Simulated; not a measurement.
A relaxation computed with an electronic-structure code, from input to last step.

```yaml
crystal:
  lattice:
    - [0.0, 3.8082906279, 3.8082906279]
    - [3.8082906279, 0.0, 3.8082906279]
    - [3.8082906279, 3.8082906279, 0.0]
  atoms:
    - { symbol: K, position: [0.75, 0.75, 0.75] }
    - { symbol: K, position: [0.25, 0.25, 0.25] }
    - { symbol: Pt, position: [0.0, 0.0, 0.0] }
basis:
  ecutwfc: 420
kpoints:
  mp_grid: { grid: [6, 6, 6] }
hamiltonian:
  xc: pbe
scf:
  occupations: { method: gaussian, width: 0.02 }
output:
  forces: true
  stress: true
  eigenvalues: true
relax:
  adjacent_minimum: "off"
  f_tol: 0.008
  max_steps: 50
  cell: { stress_tol: 0.08, p_target: 2.0 }
```

```bash
dft run input.yaml --threads 1 --pin off --max-ram 1331MiB --backend cpu --events-out ev --progress --plain --runs-dir out
```

Method: DFT PBE, scalar-relativistic, plane waves, PAW.

Of 5 frames 5 are shown, positions in Å and forces in eV/Å; the SCF threshold varies from step to step. Steps run on the plane waves of an earlier cell, with a Pulay correction in the pressure. The basis is chosen afresh for the last frame, the zero of the energies, and at times for earlier ones too; energy and pressure step there, also at an unchanged geometry. The relaxation lowers the enthalpy F + PV at the target pressure, so the free energy itself can rise.

```xyz
3
Lattice="0.0000 3.8083 3.8083 3.8083 0.0000 3.8083 3.8083 3.8083 0.0000" Properties=species:S:1:pos:R:3:forces:R:3 pbc="T T T" step=1 free_energy_over_end_meV_per_atom=-20.98 pressure_GPa=0.31
K     5.7124    5.7124    5.7124    0.0000    0.0000    0.0000
K     1.9041    1.9041    1.9041    0.0000    0.0000    0.0000
Pt    0.0000    0.0000    0.0000    0.0000    0.0000    0.0000
3
Lattice="0.0000 3.7445 3.7445 3.7445 0.0000 3.7445 3.7445 3.7445 0.0000" Properties=species:S:1:pos:R:3:forces:R:3 pbc="T T T" step=2 free_energy_over_end_meV_per_atom=-12.61 pressure_GPa=1.22
K     5.6167    5.6167    5.6167    0.0000    0.0000    0.0000
K     1.8722    1.8722    1.8722    0.0000    0.0000    0.0000
Pt    0.0000    0.0000    0.0000    0.0000    0.0000    0.0000
3
Lattice="0.0000 3.6925 3.6925 3.6925 0.0000 3.6925 3.6925 3.6925 0.0000" Properties=species:S:1:pos:R:3:forces:R:3 pbc="T T T" step=3 free_energy_over_end_meV_per_atom=2.11 pressure_GPa=2.12
K     5.5388    5.5388    5.5388    0.0000    0.0000    0.0000
K     1.8463    1.8463    1.8463    0.0000    0.0000    0.0000
Pt    0.0000    0.0000    0.0000    0.0000    0.0000    0.0000
3
Lattice="0.0000 3.6992 3.6992 3.6992 0.0000 3.6992 3.6992 3.6992 0.0000" Properties=species:S:1:pos:R:3:forces:R:3 pbc="T T T" step=4 free_energy_over_end_meV_per_atom=-0.22 pressure_GPa=1.99
K     5.5488    5.5488    5.5488    0.0000    0.0000    0.0000
K     1.8496    1.8496    1.8496    0.0000    0.0000    0.0000
Pt    0.0000    0.0000    0.0000    0.0000    0.0000    0.0000
3
Lattice="0.0000 3.6992 3.6992 3.6992 0.0000 3.6992 3.6992 3.6992 0.0000" Properties=species:S:1:pos:R:3:forces:R:3 pbc="T T T" step=5 free_energy_over_end_meV_per_atom=0.00 pressure_GPa=2.00
K     5.5488    5.5488    5.5488    0.0000    0.0000    0.0000
K     1.8496    1.8496    1.8496    0.0000    0.0000    0.0000
Pt    0.0000    0.0000    0.0000    0.0000    0.0000    0.0000
```

Spin–orbit coupling is left out, which can shift energies with elements as heavy as these.

Timing: the run behind this (3 atoms in its input) took 13 s on one thread (processor not recorded). The program was a development build.
